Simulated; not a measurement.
## AcBi (zincblende structure)

Method: PBE, scalar-relativistic; no spin polarisation; PAW, 600 eV, Γ-centred 6×6×6 mesh, 0.05 eV Gaussian smearing; PAW files: the program's generated set soft_2.

```
CELL_PARAMETERS angstrom
0.00000 7.65437 7.65437
3.82719 0.00000 3.82719
3.82719 3.82719 0.00000
ATOMIC_POSITIONS crystal
Ac 0.00000 0.00000 0.00000
Bi 0.12500 0.25000 0.25000
Ac 0.50000 0.00000 0.00000
Bi 0.62500 0.25000 0.25000
```

This is a trial structure made by placing the elements on a prototype's sites, so it needn't be the stable form.

The cell above (space group F-43m at a tolerance of 0.05 Å) comes from a relaxation within its symmetry on a finer mesh. All atoms were then moved at random (spread 0.15 Å) and the cell was relaxed without symmetry at fixed volume.

Q: Does the structure survive?

A: Nothing lower is found: the energy ends 0.1 meV/atom over the undisturbed cell, though at a tolerance of 0.05 Å the end reads as Cm, so the landscape is flat or the relaxation stopped short. The test covers only distortions that fit this cell.

step (a selection, trial steps included), E − E(end) (meV/atom) and a bar:
```
        1       45.4 ##############################
        2        4.1 ###
        3        0.0 
        4        0.0
```

For elements this heavy, spin–orbit coupling would shift levels and gaps; it isn't included here. The k-mesh is coarse, so small energy differences aren't converged.

Wall times with 4 atoms in the input, where recorded: PBE single point, 46 s; PBE fixed-volume relaxation, 11 min. They ran on 2 threads (processor not recorded). The times give a sense of scale, and aren't a controlled comparison. The program was a development build.
